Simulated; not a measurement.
Ge:
```yaml
crystal:
  lattice:
    - [5.57318, 0.00000, 0.00000]
    - [0.00000, 5.57318, 0.00000]
    - [0.00000, 0.00000, 31.00000]
  atoms:
    - { symbol: Ge, position: [0.00000, 0.00000, 0.50000] }
    - { symbol: Ge, position: [0.50000, 0.50000, 0.50000] }
    - { symbol: Ge, position: [0.15311, 0.65311, 0.54042] }
    - { symbol: Ge, position: [0.84689, 0.34689, 0.54042] }
    - { symbol: Ge, position: [0.65311, 0.84689, 0.45958] }
    - { symbol: Ge, position: [0.34689, 0.15311, 0.45958] }
```
The layer is periodic in x and y and isolated along z.

Relaxed with r²SCAN+D4.

All from the unnamed program at the r²SCAN+D4 level (PAW), unless another level is named. Give the electronic character.

metallic.

Give the gap with spin–orbit coupling.

none.

Give the work function.

4.76 eV.

Space group P-42_1m (buckled pentagonal (penta-graphene)-type). The layer was typed in or built on a layer type; whether it exists free-standing was not checked. Symmetry was held in the r²SCAN+D4 relaxation; whether a distortion lowers the energy is not shown. Scalar-relativistic: spin–orbit coupling is off unless named, which matters more the heavier the elements.

Potentials: the later of the program's two PAW sets.
